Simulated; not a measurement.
Question: Ε∞ from PBEsol minus that from r²SCAN (% of the latter), each on its own relaxed cell (plane waves, PAW; no spin–orbit coupling, no Hubbard U), over 13 phases of the class «crystals with elements from indium on»: what sign and size do you expect?

Answer: Mean 12 %, median 12 %, mean absolute 12 %; eight in ten lie between 8 and 17 %, and 100 % are above zero.

Some cases that may be named, with their rank among the 13 from the lowest: VBiO4, C2 (V on 2a, Bi on 2b, O on 4c, O on 4c) 12 % (rank 7); CeO2, fluorite 12 % (rank 8); TaAgO3, R-3c (Ta on 6b, Ag on 6a, O on 18e) 17 % (rank 11); Cs2AgBiBr6, Fm-3m (Bi on 4a, Ag on 4b, Cs on 8c, Br on 24e) 23 % (rank 13).

The phases are those computed here (of each formula those with measured values and the lowest at some level), not a balanced benchmark, and neither functional is the truth. Pairs that end in unlike spin orders or unlike minima (c/a over 6 % apart, 30 % for weakly bound crystals), magnets with 4f shells, solids of gases and phases set aside for tests are left out.

With the 4f shell in the valence, formally empty: CeO2, fluorite. Not the usual ambient phase: VBiO4, C2 (V on 2a, Bi on 2b, O on 4c, O on 4c). Standing as an ambient phase not checked: TaAgO3, R-3c (Ta on 6b, Ag on 6a, O on 18e). Began spin-polarised and lost the moments: CeO2, fluorite with r²SCAN. All cells were relaxed under the symmetry of their starts (and spin orders); stability against distortions was not tested throughout. Named crystals with no word on spin ran without spin polarisation. No Hubbard U is applied. Scalar-relativistic: spin–orbit coupling is off unless named, which matters more the heavier the elements.

Potentials: the later of the program's two PAW sets.

The program is a plane-wave DFT code.
